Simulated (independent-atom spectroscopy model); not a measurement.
**X-ray reflectivity of Ti / TiSi₂ / MgF₂ / Si**

Model calculation of the specular X-ray reflectivity by Parratt recursion with Névot-Croce roughness and Henke factors; no beam divergence or background; θ is the grazing angle of incidence, not 2θ. Photon energy 6930.3 eV; layers from the top.

| layer | density (g/cm³) | thickness (nm) | roughness of its top (nm) |
| --- | --- | --- | --- |
| Ti | 4.48 | 2.3 | 0.77 |
| TiSi₂ | 3.81 | 14.9 | 0.77 |
| MgF₂ | 2.78 | 8.14 | 0.55 |
| Si | 2.33 | substrate | 0.24 |

```tsv
θ (°)	log₁₀ R
0.09	-0.02
0.13	-0.04
0.17	-0.05
0.21	-0.07
0.25	-0.09
0.29	-0.18
0.33	-0.39
0.37	-0.82
0.41	-1.34
0.45	-1.75
0.49	-1.81
0.53	-1.75
0.57	-1.84
0.61	-2.12
0.65	-2.59
0.69	-2.81
0.73	-2.60
0.77	-2.52
0.81	-2.63
0.85	-2.85
0.89	-3.11
0.93	-3.29
0.97	-3.38
1.01	-3.42
1.05	-3.37
1.09	-3.33
1.13	-3.39
1.17	-3.61
1.21	-4.04
1.25	-4.36
1.29	-4.07
1.33	-3.88
1.37	-3.90
1.41	-4.10
1.45	-4.43
1.49	-4.71
1.53	-4.77
1.57	-4.80
1.61	-4.83
1.65	-4.78
```

The reflectivity stays below one half from 0.33° on. Away from its ends the grid shows 5 minima deeper than 0.02 in log₁₀ R, and log₁₀ R is -4.8 at 1.65°.
